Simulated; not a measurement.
ScSi:
Space group Cmcm (No. 63); a = 3.913 Å, b = 9.731 Å, c = 3.607 Å, α = β = γ = 90.00°

```tsv
atom	site	symmetry	x	y	z
Sc	4c	m2m	0.0000	0.1389	0.7500
Si	4c	m2m	0.0000	0.5819	0.2500
```
(The calculation used a cell of 4 atoms; values per cell refer to that cell.)

Relaxed with LDA.

Q: Decompose the optical modes at the zone centre into irreducible representations, and say which are infrared and Raman allowed.

A: Point group mmm: Γ_opt = 2Ag + 2B1g + B1u + B2u + 2B3g + B3u. Infrared: B1u, B2u, B3u. Raman: Ag, B1g, B3g.

Q: Assign frequencies (DFPT, LDA in a plane-wave PAW code).

A: B1g 192, B3g 218, Ag 228, B2u 295, B1u 316, B1g 335, B3u 356, Ag 394, B3g 404 cm⁻¹.

Subscripts of B labels follow the axes of the standard setting.

The workflow started from a Materials Project entry (that database holds measured and hypothetical structures alike); the Crystallography Open Database copy checked does not list it. Its standing as an ambient phase is unchecked. The cell was relaxed with LDA under the symmetry of its start; of distortions, only those at the zone centre were tested. No spin polarisation was allowed. As this level gives no gap, phonon frequencies hold no LO–TO term and depend on the k-mesh and smearing (Fermi–Dirac, 0.1 eV here).

Potentials: the later of the program's two PAW sets.
